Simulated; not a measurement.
The relaxed structure here is a generated cell of Pb: the first start was made by placing the elements on the sites of a structure type, and the end was not matched to a known phase here, so it may be hypothetical. Known forms of Pb include space group No. 225.

A relaxed structure of Pb. Space group Ia-3 (No. 206), AFLOW prototype A_cI16_206_c (as in Si). These are PBE (plane waves to 420 eV, PAW, scalar-relativistic) values and carry that method's errors.

```cif
data_Pb16
_chemical_formula_sum 'Pb16'
_space_group_name_H-M_alt 'Ia-3'
_space_group_IT_number 206
_space_group_name_Hall '-I 2b 2c 3'
_cell_length_a 8.57509
_cell_length_b 8.57509
_cell_length_c 8.57509
_cell_angle_alpha 90.000
_cell_angle_beta 90.000
_cell_angle_gamma 90.000
loop_
_atom_site_label
_atom_site_type_symbol
_atom_site_symmetry_multiplicity
_atom_site_Wyckoff_symbol
_atom_site_fract_x
_atom_site_fract_y
_atom_site_fract_z
_atom_site_occupancy
Pb1 Pb 16 c 0.14447 0.14447 0.14447 1
```
(The calculation used a cell of 8 atoms; values per cell refer to that cell.)

```json
{
  "volume_per_atom": "39.41 Å³",
  "density": "8.73 g/cm³",
  "band_gap": "zero (metallic)",
  "Density of states at the Fermi level": "about 0.50 states/eV/atom (0.05 eV Fermi–Dirac broadening, 8×8×8 k-mesh)",
  "shortest_distances": "Pb–Pb 3.07 Å",
  "k-mesh": "8×8×8"
}
```

Band energies at high-symmetry points (eV from the Fermi level; labels of this space group; no spin-orbit coupling), from −5 eV up to 3.0 eV:

```json
[
 {"point": "Γ", "energies": "-2.58 -2.58 -1.94 -1.94 -1.94 -0.66 -0.66 -0.13 0.77 0.77 0.77 2.67 2.67 2.67"},
 {"point": "H", "energies": "-4.60 -2.07 -2.07 -2.07 -1.40 -1.40 -1.40 0.24 0.82 0.82 0.82 1.57 1.91 1.91 1.91 2.74 2.74 2.74"},
 {"point": "N", "energies": "-2.44 -2.44 -1.41 -1.41 -0.92 -0.92 -0.39 -0.39 0.16 0.16 1.37 1.37 1.74 1.74"},
 {"point": "P", "energies": "-1.62 -1.62 -1.62 -1.62 -1.42 -1.42 -1.42 -1.42 1.21 1.21 1.21 1.21 2.74 2.74 2.74 2.74"}
]
```

No spin polarisation in the result.

The run could not lose the symmetry of its start, so the end can be a saddle point.
